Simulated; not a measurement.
ZnF2 in the fluorite structure, relaxed with r2SCAN, was run in a PAW code under altered settings. All numbers are computed, without spin polarisation but where a row says otherwise.

```xyz
3
Lattice="0.0000 2.4927 2.4927 2.4927 0.0000 2.4927 2.4927 2.4927 0.0000" Properties=species:S:1:pos:R:3 pbc="T T T"
Zn    0.0000    0.0000    0.0000
F     1.2463    1.2463    1.2463
F     3.7390    3.7390    3.7390
```

The base run's other keys:
```yaml
kpoints:
  mp_grid: { grid: [6, 6, 6] }
hamiltonian:
  xc: pbe
scf:
  occupations: { method: fixed }
  n_extra_bands: 4
```

It takes 6 iterations with 609 plane waves at 420 eV and 16 k points, and leaves a mean stress of +7.26 GPa. The gap over this mesh is 3.583 eV. It ran on 4 threads of Intel(R) Xeon(R) Platinum 8259CL CPU @ 2.50GHz (Skylake/Cascade Lake), on a shared host.

Outcomes, with energy and stress as changes against the base:

| setting | outcome | ΔF (meV/atom) | Δ mean stress (GPa) | gap on the mesh (eV) | iterations | wall time |
| --- | --- | --- | --- | --- | --- | --- |
| basis.ecutwfc: 0 | refused | – | – | – | – | 0.07 s |
| scf.occupations: cold 4 | converged, warned | +1799 | -17.56 | – | 14 | 0.78 s |
| basis.ecutrho_ratio: 12 | converged | 0.0 | 0.00 | 3.583 | 6 | 0.91 s |
| scf.mixing.beta: 5.0 | refused | – | – | – | – | 0.02 s |
| scf.mixing.beta: 1.0 | converged | 0.0 | 0.00 | 3.583 | 6 | 0.72 s |
| scf.mixing.beta: -0.3 | refused | – | – | – | – | 0.02 s |
| kpoints.mp_grid.shift: [0, 0, 0.5] | converged, warned | -0.2 | 0.00 | 3.922 | 6 | 0.7 s |
| hamiltonian.dispersion: d4 | converged | -157 | -2.34 | 3.583 | 6 | 0.82 s |
| scf.max_iter: 2 | not converged | – | – | – | 2 | 0.38 s |
| basis.ecutwfc: 750 | converged | -5.7 | -0.05 | 3.584 | 6 | 0.88 s |
| basis.ecutrho_ratio: 1 | converged, warned | -603 | +20.63 | 3.644 | 7 | 0.61 s |
| hamiltonian.xc: pbesol | converged | – | -6.78 | 3.432 | 6 | 0.64 s |
| hamiltonian.xc: b3pw | refused | – | – | – | – | 0.02 s |

A dash marks a value that wasn't obtained or can't be compared. Stress is positive in compression. Its mean hides that meshes of lower symmetry stress the axes unequally. The base took 0.6 s.

- basis.ecutwfc: 0. It is rejected at once. Error: invalid value for `basis.ecutwfc`: must be finite and > 0; got 0 eV
- scf.occupations: cold 4. The term −TS is +2683 meV an atom, of a sign that arises since this scheme's broadening is partly negative. A width of 4 eV moves electrons across a gap of 3.58 eV: this is no longer the ground state. Warned: rising crossing taken.
- scf.mixing.beta: 5.0. The input is refused before any iteration. Error: invalid value for `scf.mixing.beta`: must be finite and in (0, 1]; got 5
- scf.mixing.beta: -0.3. It is rejected at once. Error: invalid value for `scf.mixing.beta`: must be finite and in (0, 1]; got -0.3
- kpoints.mp_grid.shift: [0, 0, 0.5]. The free energy moves by -0.2 meV an atom, the mean stress by 0.00 GPa and the gap on the mesh by +0.339 eV (to 3.922). The mesh breaks the crystal's symmetry, so the stress, and any force that symmetry no longer fixes, lose it too. The gap changes mostly because other points are sampled; a mesh that misses a band edge overestimates it. Warned: symmetry narrowed by mesh.
- hamiltonian.dispersion: d4. The free energy moves by -157 meV an atom, the mean stress by -2.34 GPa and the gap on the mesh by 0.000 eV (to 3.583). A pairwise correction adds to energy, forces and stress and leaves the bands alone.
- scf.max_iter: 2. The run did not converge. It stopped after 2 iterations; the base needs 6. Nothing that it printed is a property of the solid. Error: did not converge after 2 iterations: dr2 = 3.76e-5 (threshold 1.00e-7), under the density mixer `msr1`, which `scf.mixing.algorithm: auto` chose by the deck's other keys (type `scf.mixing.algorithm: msr1` to keep it) […]
- basis.ecutrho_ratio: 1. The free energy moves by -603 meV an atom, the mean stress by +20.63 GPa and the gap on the mesh by +0.062 eV (to 3.644). A density grid this coarse aliases the density, so the change is an error. Warned: cutoff below recommended.
- hamiltonian.xc: pbesol. The mean stress moves by -6.78 GPa and the gap on the mesh by -0.151 eV (to 3.432). It's another functional on the same cell, so totals aren't comparable.
- hamiltonian.xc: b3pw. The input is refused before any iteration. Error: YAML parse error: line 13 column 7: hamiltonian.xc: unknown variant `b3pw`, expected one of […]

Within 1 meV an atom, 0.1 GPa and 0.005 eV of the base stay: basis.ecutrho_ratio: 12; scf.mixing.beta: 1.0.
